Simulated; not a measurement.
## MnGe$_{2}$P$_{4}$ as a free-standing sheet: computed properties

MnGe2P4:
```
CELL_PARAMETERS angstrom
      3.61136     0.00000     0.00000
     -1.80568     3.12753     0.00000
      0.00000     0.00000    45.00000
ATOMIC_POSITIONS crystal
  P  0.33333 0.66667 0.39867
  Ge 0.66667 0.33333 0.42252
  P  0.66667 0.33333 0.47449
  Mn 0.00000 0.00000 0.50000
  P  0.33333 0.66667 0.52551
  Ge 0.33333 0.66667 0.57748
  P  0.66667 0.33333 0.60133
```
The run is spin-polarised; directions of the spins, atom by atom: 0 0 0 ↑ 0 0 0.
The layer is periodic in x and y and isolated along z.

Method: PBE (plane waves, PAW). Lattice and atoms are relaxed at this level; other levels are named.

Structure:

```json
{
  "In-plane lattice": "a = 3.611 Å",
  "distance_between_the_outermost_nuclei": "9.12 Å"
}
```

Electronic structure:

```json
{
 "electronic_character": "metallic",
 "work_function": "5.17 eV"
}
```

Magnetism:

```json
{
 "magnetic_order": "ferromagnetic",
 "net_moment": "0.36 μB per atom"
}
```

Space group P-3m1 (MA2Z4 (octahedral core, outer Z over the far inner Z)-type). The layer was typed in or built on a layer type; whether it exists free-standing was not checked. The cell was relaxed with PBE under the symmetry of its start; its stability against distortions is not shown here. Magnetic state: ferromagnetic, chosen from 3 collinear starts compared on coarse meshes (ties went to the first, and starts can fall back to one state), not a proven ground state.

Potentials: the later of the program's two PAW sets.
